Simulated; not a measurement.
Given:

Starting cell, hypothetical Ga (space group Fmmm):

```
Ga
1.0
    0.00000     2.51581     5.18369
    1.39369     0.00000     5.18369
    1.39369     2.51581     0.00000
Ga
2
Direct
  0.87110   0.87110   0.12890
  0.12890   0.12890   0.87110
```

In this cell atom 1 (Ga, nearest neighbour Ga at 2.673 Å; its periodic images, 2.787 Å or more away, move with it) is moved by s along Cartesian z, unit vector (0.000, 0.000, 1.000); all other atoms and the cell stay fixed.

The numbers are results of PBE-D3(BJ) (plane waves to 420 eV, PAW, scalar-relativistic), not measurements. k mesh 16×16×16 (Γ-centred), Fermi-Dirac smearing 0.05 eV. Energies are smeared free energies. With partly filled bands, energies and forces of such displacements shift with the k mesh and the smearing. Ga was placed on the black-P prototype; in this space group it isn't among the measured cells at hand, so it is a hypothetical phase, unless it forms under other conditions. Ga was relaxed with its symmetry unable to fall. The relaxation of Ga began in Cmce and ended in this group. The zero of ΔE is the undisplaced structure.

The scan covers s from -0.530 to 0.530 Å in 11 points.

Q: Is this a single well or a double well?

A: A single well with its minimum at or next to zero displacement.

Q: Is the energy the same for displacements of ±0.530 Å, and if not, which side lies higher?

A: Not even: the positive side lies higher at ±0.530 Å. With its periodic images moving along, the atom's site symmetry in this cell is mm2.

Q: What force acts on the atom along the line at s = -0.530 Å?

A: 2.79 eV/Å.

Q: What is the energy change at s = 0.530 Å?

A: 941 meV/cell.

Q: What is the force constant k = d²E/ds² of this move at s = 0?

A: 4.53 eV/Å².

(A displaced cell: forces are minus the slopes of the energy, force constants its curvatures, and phonons follow from these.)
